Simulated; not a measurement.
Relaxed-ion elastic tensor of GaAs (zinc blende, F-43m) in GPa (Voigt order), plane-wave PAW LDA; density 5.46 g/cm³, 21.98 Å³ per atom.

|  | 1 | 2 | 3 | 4 | 5 | 6 |
|---|---|---|---|---|---|---|
| 1 | 117 | 53.1 | 53.1 | 0.0 | 0.0 | 0.0 |
| 2 | 53.1 | 117 | 53.1 | 0.0 | 0.0 | 0.0 |
| 3 | 53.1 | 53.1 | 117 | 0.0 | 0.0 | 0.0 |
| 4 | 0.0 | 0.0 | 0.0 | 58.7 | 0.0 | 0.0 |
| 5 | 0.0 | 0.0 | 0.0 | 0.0 | 58.7 | 0.0 |
| 6 | 0.0 | 0.0 | 0.0 | 0.0 | 0.0 | 58.7 |

Q: Is the crystal mechanically stable?

A: Yes: the smallest eigenvalue of C is 58.7 GPa.

Q: Work out the Voigt, Reuss and Hill averages.

A: K_V = 74.5, K_R = 74.5, K_H = 74.5; G_V = 48.0, G_R = 44.0, G_H = 46.0 GPa.

Q: Give Young's modulus, Poisson's ratio, Pugh's ratio and the universal anisotropy index.

A: E = 9KG/(3K + G) = 114 GPa; ν = 0.24; K/G = 1.62 (brittle by the Pugh limit of 1.75); A_U = 5G_V/G_R + K_V/K_R − 6 = 0.45.

Q: Estimate the sound speeds and the Debye temperature.

A: v_l = √((K + 4G/3)/ρ) = 4990 m/s, v_t = √(G/ρ) = 2900 m/s, mean 3220 m/s; Θ = (h/k)(3n/4πV)^(1/3) v_m = 342 K.

Q: Give the Zener ratio and Young's modulus along [100], [110] and [111].

A: A = 2C44/(C11 − C12) = 1.83; 1/E = S11 − 2(S11 − S12 − S44/2)Γ with Γ = 0, 1/4, 1/3 gives 84.1, 120, 139 GPa.

Q: Solve the Christoffel equation for the three sound speeds along [100], [110], [111].

A: Eigenvalues of C_ijkl n_j n_l equal ρv² (piezoelectric stiffening left out). In km/s, slowest first: [100] 3.28, 3.28, 4.63; [110] 2.42, 3.28, 5.13; [111] 2.74, 2.74, 5.29.

The LDA relaxation kept the symmetry of its start.

Potentials: the earlier of the program's two PAW sets. The files were generated under PBE; for other functionals the program regenerates the frozen cores, and for LDA and PBEsol the local potential too.
